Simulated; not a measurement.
fluorite-structured PaN2

Level of theory: DFT, PBEsol, scalar-relativistic, collinear spin; plane waves to 420 eV with PAW datasets, Γ-centred 10×10×10 mesh, 0.05 eV Gaussian smearing; PAW files: the program's generated set soft_2.

```
Pa N
1.0
     0.00000    2.68633    2.68633
     2.68633    0.00000    2.68633
     2.68633    2.68633    0.00000
Pa N
1 2
Direct
  0.00000 0.00000 0.00000
  0.25000 0.25000 0.25000
  0.75000 0.75000 0.75000
```

The cell came from substitution into a structure type; no database entry of this phase was matched, which doesn't show that none exists.

Magnetic state: non-magnetic, site spin moments none.

The run above is the reference. The same cell was run again with other input settings; several of them aren't fit for production, so the rows show the settings' effect and aren't properties of the material.

| keys changed | outcome | ΔE (meV/atom) | P (GPa) | gap on the mesh (eV) | cell moment (μB) | largest force component (eV/Å) | SCF iterations | rough core-seconds | new warnings |
| --- | --- | --- | --- | --- | --- | --- | --- | --- | --- |
| none (reference) | converged | 0.0 | 0.0 | metal | 0.00 | 0.000 | – | – | – |
| hamiltonian.hubbard: {"sites": [{"species": "Pa", "l": "f", "u_eff": 3.0}], "double_counting": "amf"}; kpoints.mp_grid.grid: [10, 10, 10] → [7, 7, 7] | converged | – | 0.4 | metal | 0.30 | 0.000 | 19 | 9 | filled band counts differ across k points |
| basis.xc_grid: 3 | converged | 0.0 | 0.0 | metal | 0.00 | 0.000 | 13 | 9 | given moment on shells |
| scf.mixing.algorithm: "anderson"; scf.mixing.beta: 0.7 | converged | 0.0 | 0.0 | metal | 0.00 | 0.000 | 14 | 9 | given moment on shells; stability check not made |

These changes also left energy (to 0.1 meV/atom), pressure, gap, moment and forces as in the reference: scf.lower_state_search: "light"; scf.mixing.preconditioner: "none".

ΔE is the energy with the smearing extrapolated to zero. It is left out where the change alters the Hamiltonian or the spin treatment. The varied runs start from atomic densities (corrected by the program's trained start where that serves), with the default search for lower states unless a row changes it.

(1) What happens with these changes: scf.occupations.width: 0.05 → null; scf.occupations.method: "gaussian" → "tetrahedron_uncorrected"; basis.xc_grid: 2; scf.mixing.algorithm: "msr1"; scf.mixing.beta: 0.5?

Answer:

(1) outcome converged, ΔE (meV/atom) 8.6, P (GPa) 0.2, gap on the mesh (eV) metal, cell moment (μB) 0.00, largest force component (eV/Å) 0.000, SCF iterations 20, rough core-seconds 11, new warnings band table not solved further.

Of the reference: Spin–orbit coupling, which matters for such heavy elements, is left out. The starting moments died out; a magnetic state reached from other starts isn't excluded.

Hardware used for the timed runs behind this: 4 threads of Intel Xeon Platinum 8488C (Sapphire Rapids). The hosts were shared with other jobs. The program was a development build.
